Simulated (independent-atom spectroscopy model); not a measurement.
# Eu₂Pt₂O₇: electron backscattering and penetration

Material: Eu₂Pt₂O₇, density 9.671 g/cm³ (from a DFT-relaxed cell). Monte Carlo simulation with 6000 electron tracks, free-atom Dirac elastic cross sections and the Joy-Luo stopping power; no straggling, secondaries or channelling.

Input settings:

```yaml
task: "sem"
elements: ["Eu", "Pt", "O"]
counts: [2, 2, 7]
density: 9.671   # g/cm^3
beam_energy: [3, 15, 25]   # keV
tilt: 70   # deg
```

Beam tilt 70° from the normal.

```csv
beam (keV),backscatter coefficient,mean exit energy / beam energy,depth holding 99 % of tracks (nm),median deposition depth (nm),radius holding 90 % of exits (nm)
3,0.60,0.78,49,10,29
15,0.64,0.84,540,140,310
25,0.66,0.84,1300,320,680
```

Run: 0.80 s of CPU time on 1 thread of Intel(R) Xeon(R) Processor @ 2.60GHz (shared host), peak memory 0.87 GiB.
